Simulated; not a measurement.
A: SnSe (rock salt), a = b = c = 5.9497 Å, α = β = γ = 90.00°
B: Ga(MoS2)4 (space group F-43m), a = b = c = 9.665 Å, α = β = γ = 90.00°
C: NiS2 (space group Pa-3), a = 5.5188 Å, b = 5.5188 Å, c = 5.5188 Å, α = 90.00°, β = 90.00°, γ = 90.00°

Scan: energy against volume (even scaling of the relaxed cell, symmetry kept). All come from one method, each on a k mesh of its own. All were relaxed with their symmetry unable to fall. Ga(MoS2)4 is run without spin polarisation. NiS2 is run without spin polarisation. The relaxation of NiS2 began in Pbca and ended in this group. The relaxation of SnSe began in P3_121 and ended in this group. This is one of several known forms of SnSe; the measured ambient cells at hand have space group No. 62.

Order them by bulk modulus (fitted) (lowest first) at the level PBEsol (plane waves to 420 eV, PAW, scalar-relativistic).

A (55.7 GPa), B (103 GPa), C (123 GPa)

(A scan under strain: stresses follow from slopes of the energy per volume, elastic moduli from its curvatures.)
